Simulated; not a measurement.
hypothetical La (diamond)

```
CELL_PARAMETERS angstrom
      0.00000     3.33976     3.33976
      3.33976     0.00000     3.33976
      3.33976     3.33976     0.00000
ATOMIC_POSITIONS crystal
  La 0.75000 0.75000 0.75000
  La 0.50000 0.50000 0.50000
```

The slice is a {100} plane (indices of the conventional cell) through the point (0.750, 0.750, 0.750) (fractional), spanned by u = [100] and v = [0 1 -1] in vectors of this cell: u (4.72 Å) and v (4.72 Å, at 90° to u). It covers one period; positions are fractions (u, v).

All values below come from PBE (plane waves to 420 eV, PAW, scalar-relativistic). k mesh 12×12×12. These are valence fields of a PAW run, semicore shells included where kept as valence: close to a nucleus they are smooth pseudo fields. La is run without spin polarisation. La was placed on the diamond prototype; in this space group it isn't among the measured cells at hand, so it is a hypothetical phase, unless it forms under other conditions; the measured ambient cells at hand have space group No. 194 or 225. La was relaxed with its symmetry unable to fall. Where atoms approach within three quarters of the sum of covalent radii the PAW spheres overlap much, and the results are unchecked.

Three fields on this plane, each scaled to ten steps between its own extremes (0 low, 9 high; the total valence density on a logarithmic scale, the potential cut 8 eV below its top; x marks points blanked near nuclei; v = 0 in the bottom row):

Map A
```
|xxxxx51001110015xxxx|
|xxxx9410011100149xxx|
|xxx973100010001379xx|
|xx97421111011112479x|
|55432111111111112345|
|11111122211122211111|
|00001122221222211000|
|00001122221222211000|
|11101112211122111011|
|11110111111111110111|
|11101112211122111011|
|00001122221222211000|
|00001122221222211000|
|11111122211122211111|
|55432111111111112345|
|xx97421111011112479x|
|xxx973100010001379xx|
|xxxx9410011100149xxx|
|xxxxx51001110015xxxx|
|xxxxx51001110015xxxx|
```

Map B
```
|xxxxx75433333457xxxx|
|xxxx9743333333479xxx|
|xxx985432222234589xx|
|xx98643222122234689x|
|77754322111112234577|
|55443221110111223445|
|44332211000001122334|
|33322110000000112233|
|33322110000000112233|
|33321100000000011233|
|33322110000000112233|
|33322110000000112233|
|44332211000001122334|
|55443221110111223445|
|77754322111112234577|
|xx98643222122234689x|
|xxx985432222234589xx|
|xxxx9743333333479xxx|
|xxxxx75433333457xxxx|
|xxxxx75433333457xxxx|
```

Map C
```
|xxxxx00345554300xxxx|
|xxxx0014555554100xxx|
|xxx000356666653000xx|
|xx00025667776652000x|
|00002567788877652000|
|00135678888888765310|
|33456788999998876543|
|44566789999999876654|
|45567889999999887655|
|55567889999999887655|
|45567889999999887655|
|44566789999999876654|
|33456788999998876543|
|00135678888888765310|
|00002567788877652000|
|xx00025667776652000x|
|xxx000356666653000xx|
|xxxx0014555554100xxx|
|xxxxx00345554300xxxx|
|xxxxx00344544300xxxx|
```

Q: Assign the maps to these fields: electron localisation function (ELF); valence electron density; electrostatic potential energy of an electron, from the cell's mean.

A: A is the electron localisation function (ELF); B is the valence electron density; C is the electrostatic potential energy of an electron, from the cell's mean.
